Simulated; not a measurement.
Input and command of a calculation (plane waves; scalar-relativistic PAW potentials unless the input names others):

```yaml
crystal:
  lattice:
    - [0.0, 0.0, 7.654393268]
    - [0.0, -7.654393268, 3.827196634]
    - [7.654393268, 0.0, 3.827196634]
  atoms:
    - { symbol: W, position: [-0.0011867402, 0.0011074007, -0.0011074007] }
    - { symbol: W, position: [0.5011867402, 0.0011074007, -0.0011074007] }
    - { symbol: W, position: [0.7522941409, 0.4988925993, -0.0011074007] }
    - { symbol: W, position: [0.2499206605, 0.4988925993, -0.0011074007] }
    - { symbol: W, position: [0.7477058591, 0.0011074007, 0.5011074007] }
    - { symbol: W, position: [0.2500793395, 0.0011074007, 0.5011074007] }
    - { symbol: W, position: [-0.0011867402, 0.4988925993, 0.5011074007] }
    - { symbol: W, position: [0.5011867402, 0.4988925993, 0.5011074007] }
    - { symbol: O, position: [0.75, -0.0002611827, 0.0002611827] }
    - { symbol: O, position: [0.25, -0.0020891384, 0.0020891384] }
    - { symbol: O, position: [0.4979108616, 0.5020891384, 0.0020891384] }
    - { symbol: O, position: [-0.0002611827, 0.5002611827, 0.0002611827] }
    - { symbol: O, position: [0.5002611827, -0.0002611827, 0.4997388173] }
    - { symbol: O, position: [0.0020891384, -0.0020891384, 0.4979108616] }
    - { symbol: O, position: [0.75, 0.5002611827, 0.4997388173] }
    - { symbol: O, position: [0.25, 0.5020891384, 0.4979108616] }
    - { symbol: O, position: [0.6252660973, 0.25, 0.4994678053] }
    - { symbol: O, position: [0.1252660973, 0.25, 0.4994678053] }
    - { symbol: O, position: [0.3740535998, 0.75, 0.4973020488] }
    - { symbol: O, position: [0.8786443514, 0.75, 0.4973020488] }
    - { symbol: O, position: [0.3747339027, 0.25, 0.0005321947] }
    - { symbol: O, position: [0.8747339027, 0.25, 0.0005321947] }
    - { symbol: O, position: [0.6213556486, 0.75, 0.0026979512] }
    - { symbol: O, position: [0.1259464002, 0.75, 0.0026979512] }
    - { symbol: O, position: [0.1259464002, 0.5026979512, 0.25] }
    - { symbol: O, position: [0.6213556486, 0.5026979512, 0.25] }
    - { symbol: O, position: [0.8786443514, 0.9973020488, 0.25] }
    - { symbol: O, position: [0.3740535998, 0.9973020488, 0.25] }
    - { symbol: O, position: [0.8747339027, 0.5005321947, 0.75] }
    - { symbol: O, position: [0.3747339027, 0.5005321947, 0.75] }
    - { symbol: O, position: [0.1252660973, 0.9994678053, 0.75] }
    - { symbol: O, position: [0.6252660973, 0.9994678053, 0.75] }
    - { symbol: Cu, position: [0.25, 0.75, 0.25], spin: 2.0 }
  host:
    lattice:
      - [3.827196634, 0.0, 0.0]
      - [0.0, 3.827196634, 0.0]
      - [0.0, 0.0, 3.827196634]
    atoms:
      - { symbol: W, position: [0.0, 0.0, 0.0] }
      - { symbol: O, position: [0.0, 0.0, 0.5] }
      - { symbol: O, position: [0.0, 0.5, 0.0] }
      - { symbol: O, position: [0.5, 0.0, 0.0] }
basis:
  ecutwfc: 420
  xc_grid: 2
kpoints:
  mp_grid: { grid: [2, 2, 2], shift: [0.0, 0.0, 0.0] }
hamiltonian:
  xc: pbe
  hubbard:
    sites: [{ species: W, l: d, u_eff: 6.2 }, { species: Cu, l: d, u_eff: 4.0 }]
scf:
  occupations: { method: gaussian, width: 0.01 }
  mixing: { algorithm: broyden, beta: 1.5, ndim: 1, preconditioner: none }
  max_iter: 100
output:
  forces: true
  eigenvalues: true
magnetization:
  spin_polarized: true
```

```bash
dft run input.yaml --threads 4 --pin off --max-ram 6144MiB --backend cpu --events-out ev --progress --plain --runs-dir out
```

Q: What is wrong with this input?

A: The program refuses it, because of mixing far too strong (scf.mixing: not typed → {"algorithm": "broyden", "beta": 1.5, "ndim": 1, "preconditioner": "none"}). Without that key it is accepted.

Abridged log:
```
Error: invalid value for `scf.mixing.beta`: must be finite and in (0, 1]; got 1.5
```